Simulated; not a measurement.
Settings compared: CuH$_{4}$S$_{2}$

input.yaml:

```yaml
crystal:
  lattice:
    - [0.0, 3.57761268, 0.0]
    - [3.57761268, 0.0, 0.0]
    - [1.78880634, 1.78880634, -5.49107866]
  atoms:
    - { symbol: H, position: [0.0, 0.5, 0.0] }
    - { symbol: H, position: [0.5, 0.0, 0.0] }
    - { symbol: S, position: [0.3569, 0.3569, 0.2862] }
    - { symbol: S, position: [0.6431, 0.6431, 0.7138] }
    - { symbol: Cu, position: [0.0, 0.0, 0.0] }
    - { symbol: H, position: [0.1523, 0.1523, 0.6954] }
    - { symbol: H, position: [0.8477, 0.8477, 0.3046] }
kpoints:
  mp_grid: { grid: [5, 5, 5], shift: [0, 0, 0] }
magnetization:
  spin_polarized: true
scf:
  occupations: { method: fermi_dirac }
hamiltonian:
  pseudopotentials: { kind: paw }
  xc: r2scan
basis:
  ecutwfc: 500
output:
  forces: true
  stress: true
  eigenvalues: true
```

Run with:

```bash
dft run input.yaml --threads 1 --pin off --max-ram 2560MiB --backend cpu --events-out ev --progress --plain --runs-dir out
```

Origin of the cell: a known structure type with other elements, at an estimated volume, so it need not be a known compound.

The smearing width isn't typed, so it takes its default of 0.1 eV.

Output of this run (shortened):

```
Pseudopotentials: kind: paw
Pseudopotential: H, paw, valence charge 1, recommended cutoff 500 eV (meta_gga), H.paw
Pseudopotential: S, paw, valence charge 6, recommended cutoff 500 eV (meta_gga), S.paw
Pseudopotential: Cu, paw, valence charge 19, recommended cutoff 500 eV (meta_gga), Cu.paw
Functional definition: r2SCAN
  exchange = r2scan_x(k0 = k0, k1 = k1, a1 = a1)
  correlation = r2scan_c
Crystal: 7 atoms, lattice volume = 70.282 Å³
Basis set: ecut = 500 eV, 1793 PW (Γ), exchange–correlation on 108×108×180 points (64 copies of the dense FFT grid, shifted against one another)
Bands: 25, of which v1, the nominal top of the filled ones, is band 18 counted from 1 (17 counted from 0)
Symmetry: 16 space group operations
[… 10 lines left out …]
Initial density: superposition of atomic densities (chi_scale 0.1, normalization cell, long waves kept (reshape's long-wave potential 0.08 eV rms))
Functional: x = r2scan, c = r2scan; τ floored in thin density (d = 2e-4 eV/Å³)
SCF iter   1: F=—  HF=-8499.468315 eV  Δρ=2.34e-2  dr2=3.58e0  dr2_τ=1.32e-2  dr2_m=0.00e0  M=0.000 μB ∫|m|=0.000 μB
SCF iter   2: F=—  HF=-8499.126623 eV  Δρ=1.58e-2  dr2=1.23e0  dr2_τ=2.20e-3  dr2_m=0.00e0  M=0.000 μB ∫|m|=0.000 μB  defer=3
SCF iter   3: F=—  HF=-8495.145904 eV  Δρ=5.83e-2  dr2=1.41e0  dr2_τ=1.22e-1  dr2_m=1.94e0  M=4.922 μB ∫|m|=4.925 μB  defer=3
SCF iter   4: F=—  HF=-8498.293776 eV  Δρ=3.62e-2  dr2=8.97e-1  dr2_τ=1.45e-2  dr2_m=4.90e-1  M=2.701 μB ∫|m|=2.703 μB  defer=3
SCF iter   5: F=—  HF=-8498.522218 eV  Δρ=3.45e-2  dr2=6.16e-1  dr2_τ=4.44e-3  dr2_m=2.55e-1  M=2.221 μB ∫|m|=2.228 μB  defer=10
[… 6 lines left out …]
SCF iter  12: F=—  HF=-8499.008117 eV  Δρ=8.56e-5  dr2=1.65e-5  dr2_τ=1.85e-7  dr2_m=0.00e0  M=0.000 μB ∫|m|=0.000 μB  defer=4
SCF iter  13: F=—  HF=-8499.008206 eV  Δρ=5.10e-4  dr2=5.16e-4  dr2_τ=7.75e-7  dr2_m=0.00e0  M=0.000 μB ∫|m|=0.000 μB  defer=4
SCF iter  14: F=—  HF=-8499.008118 eV  Δρ=7.18e-5  dr2=1.29e-5  dr2_τ=5.54e-8  dr2_m=0.00e0  M=0.000 μB ∫|m|=0.000 μB  defer=4
SCF iter  15: F=—  HF=-8499.008117 eV  Δρ=6.80e-6  dr2=3.20e-7  dr2_τ=1.10e-9  dr2_m=0.00e0  M=0.000 μB ∫|m|=0.000 μB  defer=4
SCF iter  16: F=-8499.008117 eV  HF=-8499.008117 eV  Δρ=4.05e-6  dr2=9.49e-8  dr2_τ=3.08e-10  dr2_m=0.00e0  M=0.000 μB ∫|m|=0.000 μB
SCF 1 converged in 16 iterations: F = -8499.008117 eV  dr2 = 9.49e-8
SCF converged after 16 iterations
Magnetization: 0.0000 μB (17.5000 up, 17.5000 down)
Absolute magnetization: 0.0000 μB (∫|ρ↑−ρ↓|)
Spin contamination: 0.0000 ħ² per cell (⟨S²⟩ above its minimum at these occupations)
Per-site moments (μB) at R_I (Å): [(0.0, 0.737883), (0.0, 0.737883), (0.0, 0.926867), (0.0, 0.926867), (0.0, 0.689940), (0.0, 0.689940), (0.0, 0.689940)]
Free energy (F): -8499.008117 eV
Harris-Foulkes:  -8499.008117 eV  (|F-HF|=4.58e-8)
Internal energy: -8498.896075 eV  (E = F + TS)
E sigma→0 (E₀):  -8498.952096 eV
Entropy (-TS):   -0.112041 eV (-16.006 meV/atom)
Fermi energy:    5.986408 eV
--- Per-component energies (eV) ---
  E_band       = -599.358186
  E_kinetic    = 550.065142
  E_local      = -6498.871289  (includes V_loc(G=0)·N_el)
  E_nonlocal   = 455.866929
  E_hartree    = 2862.601737
  E_xc         = -294.865872
  E_vxc        = -353.263261  (∫ρ·V_xc dr)
  E_paw        = -2895.885369  (= ΣΔE_a)
  E_vpaw       = -498.673459  (= ΣTr[D̂ρ^β])
  E_aug_tail   = -0.001326  (compensation charges beyond the density's cutoff)
  E_vtau       = 20.296826  (kinetic-family band-sum trace: ∫τ·v_τ [+ j·A + Jᵃ·Aᵃ] dr)
  E_ewald      = -2677.285385
  E_core_change = -0.520641  (= ΣΔE_core)
  E_smearing   = -0.112041  (= −TS)
[… 5 lines left out …]
  atom   3  S      0.000000     0.000000    -0.325950
  atom   4  S      0.000000     0.000000     0.325950
  atom   5  Cu     0.000000    -0.000000     0.000000
  atom   6  H      0.000000     0.000000     0.721093
  atom   7  H      0.000000     0.000000    -0.721093
  max |Σ_I F_I| component: 1.11e-16 eV/Å
--- Stress (GPa, compression-positive) ---
       -4.094316       0.000000       0.000000
        0.000000      -4.094316       0.000000
        0.000000       0.000000     -10.269865
  P = ⅓ Tr σ = -6.1528 GPa (-61.528 kbar)
```

The same input was run again with these changes:

1. `scf.initial_density.chi_scale` default → 0.0
2. `basis.ecutwfc` 500 → "33.1 Ry"
3. `hamiltonian.hubbard` default → { sites: [{ species: Cu, l: d, u_eff: 5.0 }], double_counting: fll }; `basis.ecutwfc` 500 → "800 eV"
4. `magnetization` { spin_polarized: true } → { spin_polarized: true, spin_orbit: true }; `hamiltonian.pseudopotentials` { kind: paw } → { kind: nc }; `scf.max_iter` default → 100; typed moments: none

```json
{"run": "base", "end": "converged", "SCF iterations": "16", "P (GPa)": "-6.15", "max force component (eV/Å)": "0.721", "moment (μB)": "0.00", "ΔE(σ→0) (meV/atom)": "0"}
{"run": "1", "end": "converged", "SCF iterations": "16", "P (GPa)": "-6.15", "max force component (eV/Å)": "0.721", "moment (μB)": "0.00", "ΔE(σ→0) (meV/atom)": "0.00"}
{"run": "2", "end": "converged", "SCF iterations": "17", "P (GPa)": "-6.15", "max force component (eV/Å)": "0.720", "moment (μB)": "0.00", "ΔE(σ→0) (meV/atom)": "0.75"}
{"run": "3", "end": "converged", "SCF iterations": "17", "P (GPa)": "-5.55", "max force component (eV/Å)": "0.931", "moment (μB)": "0.00", "ΔE(σ→0) (meV/atom)": "–"}
{"run": "4", "end": "input refused", "SCF iterations": "0", "P (GPa)": "–", "max force component (eV/Å)": "–", "moment (μB)": "–", "ΔE(σ→0) (meV/atom)": "–"}
```

Energies are compared only where functional, datasets, charge and starting cell are the same.

Caveats of the base run: no moments, though an odd count or open d shells may carry them; spin is on but no moment was typed; the k mesh is coarse if the cell is a metal.

Run 2: the cutoff lies below the datasets' advice.

The base run ran for 9.3 s on 1 thread of AMD EPYC 7R13 Processor (Zen 3), with other jobs on the host, peak memory 0.56 GiB, from the program's own first density.
